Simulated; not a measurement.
A scan (energy against volume; even scaling of the relaxed cell, symmetry kept) gave these values. These are PBEsol (plane waves to 420 eV, PAW, scalar-relativistic) values and carry that method's errors.

| Property | Result |
|---|---|
| Bulk modulus B₀ (third-order Birch-Murnaghan fit) | 115 GPa |
| Pressure derivative B₀′ (fit) | 4.4 |
| Equilibrium volume of the fit | 13.54 Å³/atom |

### Question
Of these crystals, all scanned alike, which one is it?
A) CuI (zinc blende)
B) CaO (rock salt)
C) CsSnI₃ (cubic perovskite)
D) hypothetical WGe (rock salt)

### Answer
B, CaO (rock salt). The others have, for the bulk modulus: WGe 188 GPa, CsSnI3 18.0 GPa, CuI 49.3 GPa

All were relaxed with their symmetry unable to fall. CuI is run without spin polarisation. Spin-orbit coupling is left out. This is a high-temperature form of CsSnI3. WGe is run without spin polarisation. WGe was placed on the rocksalt prototype; in this space group it isn't among the measured cells at hand, so it is a hypothetical phase, unless it forms under other conditions.

(Under strain, the slope of the energy per volume gives the stress and its curvature an elastic modulus.)
